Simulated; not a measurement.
The relaxed structure here is a generated cell of La: the first start was made by placing the elements on the sites of a structure type, and the end was not matched to a known phase here, so it may be hypothetical. Known forms of La include space group No. 194.

A relaxed structure of La. Space group Cmcm (No. 63). These are r2SCAN (plane waves to 500 eV, PAW, scalar-relativistic) values and carry that method's errors.

```cif
data_La4
_chemical_formula_sum 'La4'
_space_group_name_H-M_alt 'Cmcm'
_space_group_IT_number 63
_space_group_name_Hall '-C 2c 2'
_cell_length_a 3.79609
_cell_length_b 6.63385
_cell_length_c 6.02902
_cell_angle_alpha 90.000
_cell_angle_beta 90.000
_cell_angle_gamma 90.000
loop_
_atom_site_label
_atom_site_type_symbol
_atom_site_symmetry_multiplicity
_atom_site_Wyckoff_symbol
_atom_site_fract_x
_atom_site_fract_y
_atom_site_fract_z
_atom_site_occupancy
La1 La 4 c 0.00000 0.65849 0.25000 1
```
(The calculation used a cell of 2 atoms; values per cell refer to that cell.)

| Item | Result |
|---|---|
| Volume per atom | 37.96 Å³ |
| Band gap | no gap (metallic) |
| Density of states at the Fermi level | about 1.9 states/eV/atom (0.05 eV Fermi–Dirac broadening, 14×14×8 k-mesh) |
| Shortest distance | La–La 3.68 Å |
| k-mesh | 14×14×8 |

The run was done without spin polarisation.

The relaxation used a cell of 2 atoms, so distortions that need a larger cell were not tried.

It was reached from a disturbed copy of a Im-3m (No. 229) cell (bcc (W type)), against which it lies -0.09 eV/atom.
